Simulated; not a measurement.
YN (rock salt)

```
CELL_PARAMETERS angstrom
      0.00000     2.45292     2.45292
      2.45292     0.00000     2.45292
      2.45292     2.45292     0.00000
ATOMIC_POSITIONS crystal
  Y  0.50000 0.50000 0.50000
  N  0.00000 0.00000 0.00000
```

Level of theory: PBE (plane waves to 420 eV, PAW, scalar-relativistic). DFPT wavenumbers on a 12×12×12 k mesh, in cm⁻¹; i marks imaginary ones, q is in fractions of the reciprocal vectors of the cell shown, and the three acoustic modes at Γ are left out. The non-analytic (LO-TO) term is not included, so polar modes at Γ have their transverse values. The relaxation of YN began in Pnma and ended in this group. YN is run without spin polarisation. YN was relaxed with its symmetry unable to fall.

Task: Does any mode at Γ, L = (0.5, 0.0, 0.0), X = (0.5, 0.5, 0.0) come out imaginary?

Result: No imaginary mode at these points (lowest 133 cm⁻¹ at L = (0.5, 0.0, 0.0)); other wave vectors were not tested.

Task: Predict the phonon wavenumbers at Γ, L = (0.5, 0.0, 0.0), X = (0.5, 0.5, 0.0).

Result: 
| q | wavenumbers (cm⁻¹) |
|---|---|
| Γ | 169 (×3) |
| L = (0.5, 0.0, 0.0) | 133 (×2), 301, 366 (×2), 545 |
| X = (0.5, 0.5, 0.0) | 156 (×2), 221, 278 (×2), 437 |
